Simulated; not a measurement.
SnS2:
```cif
data_S2Sn
_chemical_formula_sum 'Sn1 S2'
_space_group_name_H-M_alt 'P-3m1'
_space_group_IT_number 164
_space_group_name_Hall '-P 3 2"'
_cell_length_a 3.67356
_cell_length_b 3.67356
_cell_length_c 6.27269
_cell_angle_alpha 90.000
_cell_angle_beta 90.000
_cell_angle_gamma 120.000
loop_
_atom_site_label
_atom_site_type_symbol
_atom_site_symmetry_multiplicity
_atom_site_Wyckoff_symbol
_atom_site_fract_x
_atom_site_fract_y
_atom_site_fract_z
_atom_site_occupancy
Sn1 Sn 1 a 0.00000 0.00000 0.00000 1
S1 S 2 d 0.33333 0.66667 0.23305 1
```

Relaxed with r²SCAN.

Task: Which orbitals make up the states near the band edges in r²SCAN (plane waves, PAW)?

Result: Top 1 eV of the valence band: S 3p 96 %. Bottom 1 eV of the conduction band: S 3p 53 %, Sn 5s 37 %, outside the projected shells 6 %. Projections are on Löwdin-orthogonalised atomic valence shells; empty p or d shells of many metals are not among them.

Task: Tabulate the density of states.

Result: States/eV per cell of 3 atoms, in 0.25 eV bins, energy from the valence-band maximum.

```tsv
E (eV)	total	S 3p	Sn 5p	Sn 5s
-7.85	0.00	0.00	0.00	0.00
-7.60	0.00	0.00	0.00	0.00
-7.35	0.00	0.00	0.00	0.00
-7.10	0.16	0.06	0.00	0.10
-6.85	1.81	0.72	0.00	0.95
-6.60	1.29	0.51	0.01	0.63
-6.35	0.82	0.32	0.01	0.39
-6.10	0.69	0.27	0.01	0.31
-5.85	0.61	0.23	0.00	0.25
-5.60	0.59	0.23	0.00	0.23
-5.35	0.67	0.27	0.00	0.23
-5.10	0.83	0.37	0.00	0.23
-4.85	0.40	0.17	0.00	0.11
-4.60	0.17	0.08	0.01	0.03
-4.35	0.95	0.58	0.31	0.00
-4.10	1.87	1.18	0.58	0.00
-3.85	1.72	1.11	0.51	0.00
-3.60	1.09	0.73	0.28	0.00
-3.35	1.28	0.87	0.31	0.01
-3.10	1.52	1.05	0.36	0.01
-2.85	1.74	1.23	0.40	0.02
-2.60	2.11	1.53	0.48	0.02
-2.35	2.73	2.05	0.54	0.02
-2.10	2.45	1.89	0.42	0.01
-1.85	2.04	1.61	0.32	0.01
-1.60	1.32	1.07	0.19	0.01
-1.35	1.15	0.97	0.14	0.01
-1.10	1.91	1.72	0.13	0.01
-0.85	2.97	2.77	0.12	0.01
-0.60	3.83	3.64	0.09	0.01
-0.35	6.09	5.89	0.05	0.01
-0.10	3.20	3.12	0.01	0.00
0.15	0.00	0.00	0.00	0.00
0.40	0.00	0.00	0.00	0.00
0.65	0.00	0.00	0.00	0.00
0.90	0.00	0.00	0.00	0.00
1.15	0.00	0.00	0.00	0.00
1.40	0.00	0.00	0.00	0.00
1.65	0.00	0.00	0.00	0.00
1.90	0.10	0.05	0.00	0.04
2.15	0.73	0.38	0.01	0.27
2.40	0.87	0.46	0.02	0.32
2.65	1.17	0.63	0.04	0.43
2.90	1.92	1.06	0.05	0.70
3.15	2.05	1.11	0.06	0.77
3.40	1.16	0.59	0.04	0.46
3.65	0.00	0.00	0.00	0.00
3.90	0.00	0.00	0.00	0.00
4.15	0.00	0.00	0.00	0.00
4.40	0.05	0.00	0.03	0.00
4.65	0.16	0.01	0.10	0.00
4.90	0.21	0.02	0.13	0.00
5.15	0.38	0.04	0.24	0.00
5.40	1.45	0.23	0.82	0.01
5.65	1.78	0.32	1.00	0.01
5.90	2.12	0.40	1.28	0.01
6.15	1.95	0.42	1.12	0.00
6.40	1.81	0.41	0.99	0.00
6.65	3.41	0.75	1.53	0.00
```

The r²SCAN relaxation kept the symmetry of its start. A crystal of weakly bound layers computed without a dispersion correction: the cell and the soft elastic constants depend strongly on that. Spin–orbit coupling is left out wherever it is not named.

Potentials: the later of the program's two PAW sets.
